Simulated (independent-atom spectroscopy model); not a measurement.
Simulated ion backscattering from a thin film (Rutherford cross sections with L'Ecuyer screening, mean atomic weights, no energy loss or resonances); ideal resolution, and atoms about as light as the ion give no peak. Conditions: 2 MeV ⁴He ions, scattering angle 160°.

Question: Which composition gives this spectrum?

```csv
energy (keV),relative intensity
1120,3.9
1728,50.2
1814,100.0
```

In this model the signal per atom, relative to the largest, is 0.0388 for the peak at 1120, 0.502 for the peak at 1728, 1.00 for the peak at 1814.

A. TbAlPd
B. Tb₂Al₃Pd
C. Tb₂Al₉Pd₃
D. Tb₂Al₂Pd

Answer: A. Assignments: 1120 Al, 1728 Pd, 1814 Tb. Intensity over signal per atom gives Al 3.9/0.0388 ≈ 100, Pd 50.2/0.502 ≈ 100, Tb 100.0/1.00 ≈ 100, in the ratio 1 : 1 : 1.
